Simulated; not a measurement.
# AcLa3

Computed with an electronic-structure code (plane waves, PAW, 600 eV cutoff): LDA, scalar-relativistic, no spin polarisation, Γ-centred 8×8×8 mesh, 0.05 eV Gaussian smearing. The datasets are the program's generated set soft_2.

```
Ac La
1.0
    -2.64948    2.64948    5.29533
     2.64948   -2.64948    5.29533
     2.64948    2.64948   -5.29533
Ac La
1 3
Cartesian
  0.0000 0.0000 0.0000
  0.0000 2.6495 2.6477
  2.6495 0.0000 2.6477
  0.0000 0.0000 5.2953
```

The chain of runs began from a structure of the Materials Project database, expanded in volume; all values here are this work's own. Such entries can be computed or ordered models and not known phases.

At this volume the pressure is -2.2 GPa, so the search was stopped short, and this level's equilibrium lies at a smaller volume.

Path: Γ–X–P–N–Γ–M–S | S0–Γ | X–R | G–M, with Γ = (0.000, 0.000, 0.000), X = (0.000, 0.000, 0.500), P = (0.250, 0.250, 0.250), N = (0.000, 0.500, 0.000), M = (0.500, 0.500, -0.500), S = (0.313, 0.687, -0.313), S0 = (-0.313, 0.313, 0.313), R = (-0.125, 0.125, 0.500), G = (0.500, 0.500, -0.125) in reciprocal vectors of the calculation's cell.

Task: Is it a metal or an insulator, and if it has a gap, where are the band edges on this path?

Result: A metal: bands cross the Fermi level.

Bands as a text map, energy in eV from the Fermi level (dashes), each leg drawn with the same width:
```
  1.79 |*********************************************************************
  1.61 |*********************************************************************
  1.43 | ********* ***************** *****       ***  ****  *********** *    
  1.25 |**  * ******** *  *     *  ****  **       ****   *********     *     
  1.07 | * * *  ** **   *  *   *** * *    ****      ***       ****    **  ***
  0.89 |  *  **   **     *    **  *  **    ****          *       *****   ****
  0.71 |  *       ***  ** ****     *           *                     *****   
  0.54 |**    *  *   *** *   **  ** *  *        **   *******           *     
  0.36 |** * ****  *** *  *   ***   *   *         *****  *******       *     
  0.18 |    *******        * ** ****              *******   ******   *       
  0.00 |--*-*-----------*--***-*--*--*---*-------****-----------*****---*----
 -0.18 |                 * *******              **    *          **  *       
 -0.36 |   *   *          **  **      *   *   **  ** **     *****  **    *   
 -0.54 |  **  ****        ****             ***   *  *****   ***********   ***
 -0.71 |***     ***       *   *******  *  *       ***  *****         * *     
 -0.89 |**   **   **     *    **  ****          ******   ***          *      
 -1.07 |  * *      **   *   ** ***   ** **     * ***  * *               *    
 -1.25 |    **      ** *  **    * *   ** *   *****       *             ****  
 -1.43 |**   *       ***** ***     ***** *******       *  **          *** ***
 -1.61 |   * *     ********   *  *      *     * ******  *          *** ***   
 -1.79 |  *   *******                  **  *** **           ***********  ****
 -1.96 | *     ****               **  *  **  ***         *  *******       *  
 -2.14 |*   *                  *    **    ****        *   **               **
 -2.32 |                                 *                                   
 -2.50 |                        *                      *                     
 -2.68 |   *                            *                                    
 -2.86 |                         *                                           
 -3.04 |  *                            *                *                    
        Γ      X      P      N      Γ      M      SS       ΓX      RG       M
```

Scalar-relativistic only: spin–orbit splittings of the heavy atoms' levels are missing.

The LDA single point behind this (4 atoms in its input) took 46 s on 4 threads (processor not recorded). Command: `dft run input.yaml --threads 4 --pin off --max-ram 4096MiB --backend cpu --events-out ev --progress --plain --runs-dir out`. The program was a development build.
